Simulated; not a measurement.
How far is this Sn3GeSe from the hull?

These are results of an electronic-structure code, DFT PBE, scalar-relativistic, plane waves, PAW, not measurements. Settings: cutoff 420 eV, Γ-centred meshes spaced at most about 0.3 Å⁻¹, and about 0.25 Å⁻¹ or finer for metals (2π included), Gaussian smearing. No spin polarisation.

Energies over the elements count from the elements' standard structures at the same level, with no fitted energy shifts. The references include grey tin.

All energies are static (0 K, no zero-point motion). No dispersion correction is applied, so the spacing and binding between layers, chains or molecules are poorly described (SnSe Pnma). The reference form of Se is held partly by dispersion forces, which this level lacks.

The competitors are the elements and 8 reference phases of this chemical system (from databases or known types: Ge4Se9, GeSe, GeSe2, Sn3Ge, SnGe, SnGe2, SnSe, SnSe2), relaxed at the same level; other known phases may be missing.

The candidate was reached from: random cell.

```
Sn Ge Se
1.0
     4.65189    0.00000    0.00000
     0.00000    4.65189    0.00000
     0.00000    0.00000    6.97696
Sn Ge Se
3 1 1
Direct
  0.00000 0.00000 0.96954
  0.50000 0.00000 0.63678
  0.00000 0.50000 0.63678
  0.50000 0.50000 0.40354
  0.50000 0.50000 0.05906
```

The lowest competing mixture at this composition:

| phase | space group | source | share of atoms | ΔE_f (eV/atom) |
| --- | --- | --- | --- | --- |
| Sn | - | element | 0.4000 | 0.000 |
| Ge | - | element | 0.2000 | -0.0032 |
| SnSe | Pnma (No. 62) | Materials Project | 0.4000 | -0.438 |

The lowest database cell of Ge (-0.0032) lies slightly below the reference, hence the non-zero entry.

Task: What are the hull's energy here, the candidate's formation energy and its margin?

Result: The hull lies at -0.176 eV/atom, the weighted sum of the last column. The candidate has 0.077 eV/atom, which is 0.25 eV/atom above it. The candidate matches no cell in the subsets of the Crystallography Open Database and the Materials Project at hand. A phase this far over the hull is unlikely to be made.
